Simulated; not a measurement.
BrGe:
```
CELL_PARAMETERS angstrom
      4.23459     0.00000     0.00000
     -2.11730     3.66727     0.00000
      0.00000     0.00000    37.00000
ATOMIC_POSITIONS crystal
  Ge 0.33333 0.66667 0.49067
  Ge 0.66667 0.33333 0.50933
  Br 0.33333 0.66667 0.42733
  Br 0.66667 0.33333 0.57267
```
Free-standing layer in the xy plane with vacuum along z and no interaction between images.

Relaxed with PBE. Special points in fractions of this cell's reciprocal vectors: Γ (0.000, 0.000, 0.000); M (0.500, 0.000, 0.000); K (0.333, 0.333, 0.000).

**Question.** List the band energies nearest the Fermi level at these points for the unnamed program at the PBE with spin–orbit coupling level (PAW).

**Answer.** In eV from the Fermi level; about four levels below and three above (degenerate sets whole), none deeper than 8.9 eV; points with the same levels are listed once.

```tsv
k	below	above
Γ	-0.36 -0.36 -0.16 -0.16	0.09 0.09 1.87 1.87
M	-1.74 -1.74 -0.75 -0.75	1.14 1.14 3.00 3.00
K	-1.94 -1.94 -1.49 -1.49	3.22 3.22 3.27 3.27
```

Space group P-3m1 (capped honeycomb (chair)-type). The layer was typed in or built on a layer type; whether it exists free-standing was not checked. The cell was relaxed with PBE under the symmetry of its start; its stability against distortions is not shown here. The bands don't overlap on the 12 × 12 k-mesh: the gap there is 0.20 eV, and semilocal functionals tend to underestimate gaps.

Potentials: the later of the program's two PAW sets.
